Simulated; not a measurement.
hypothetical SiGe (space group P-6m2)

```yaml
crystal:
  lattice:
    - [7.21161, 0.00000, 0.00000]
    - [-1.80290, 3.12272, 0.00000]
    - [0.00000, 0.00000, 3.15977]
  atoms:
    - { symbol: Ge, position: [0.00000, 0.00000, 0.00000] }
    - { symbol: Ge, position: [0.50000, 0.00000, 0.00000] }
    - { symbol: Si, position: [0.33333, 0.33333, 0.50000] }
    - { symbol: Si, position: [0.83333, 0.33333, 0.50000] }
```

A phonon eigenvector at M = (0.5, 0.0, 0.0) is frozen into this cell: atom i moves by Q times the vector below, so Q is the largest atomic displacement, in Å. The cell is held. (q is in reciprocal vectors of the primitive cell; the cell shown is doubled to hold the pattern.)

| atom | x | y | z |
|---|---|---|---|
| Ge1 | 0.000 | 0.000 | -0.354 |
| Ge2 | 0.000 | 0.000 | 0.354 |
| Si3 | 0.000 | 0.000 | -1.000 |
| Si4 | 0.000 | 0.000 | 1.000 |

Calculation: PBEsol (plane waves to 420 eV, PAW, scalar-relativistic). k mesh 15×15×15 (Γ-centred), Fermi-Dirac smearing 0.05 eV. With partly filled bands, energies and forces of such displacements shift with the k mesh and the smearing. SiGe was placed on the given prototype; in this space group it isn't among the measured cells at hand, so it is a hypothetical phase, unless it forms under other conditions. SiGe was relaxed with its symmetry unable to fall.

```
Q (Å)   −dE/dQ from forces (eV/Å)
------  -------------------------
-0.100                      0.570
-0.083                      0.481
-0.067                      0.388
-0.050                      0.292
-0.033                      0.195
-0.017                      0.098
0.000                       0.000
0.017                      -0.098
0.033                      -0.195
0.050                      -0.292
0.067                      -0.388
0.083                      -0.481
0.100                      -0.570
```

Task: What harmonic wavenumber does the curvature at Q = 0 give?

Result: 147 cm⁻¹. E″ = 5.87 eV/Å², M = Σ mᵢ|uᵢ|² = 74.3 u, ν̃ = 521.5·√(|E″|/M).

(A displaced cell: forces are minus the slopes of the energy, force constants its curvatures, and phonons follow from these.)
